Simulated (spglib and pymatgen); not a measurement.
**KIO$_{3}$ in R3m**

Space group R3m, hexagonal axes (No. 160); a = b = 6.2032 Å, c = 7.8644 Å, α = β = 90.00°, γ = 120.00°

```
atom  site  symmetry       x       y       z
----  ----  --------  ------  ------  ------
K       3a        3m  0.0000  0.0000  0.0083
I       3a        3m  0.0000  0.0000  0.5069
O       9b        .m  0.0358  0.5179  0.0633
```

Problem. List all atoms of the conventional cell.

Solution. 15 atoms, in fractional coordinates:

```
atom       x       y       z
----  ------  ------  ------
K     0.0000  0.0000  0.0083
K     0.3333  0.6667  0.6750
K     0.6667  0.3333  0.3416
I     0.0000  0.0000  0.5069
I     0.3333  0.6667  0.1736
I     0.6667  0.3333  0.8402
O     0.0358  0.5179  0.0633
O     0.1488  0.2975  0.3966
O     0.1488  0.8512  0.3966
O     0.3691  0.1846  0.7300
O     0.4821  0.5179  0.0633
O     0.4821  0.9642  0.0633
O     0.7025  0.8512  0.3966
O     0.8154  0.1846  0.7300
O     0.8154  0.6309  0.7300
```

Structure: Materials Project mp-552729, relaxed with DFT. By spglib and pymatgen, symprec 0.01 Å.
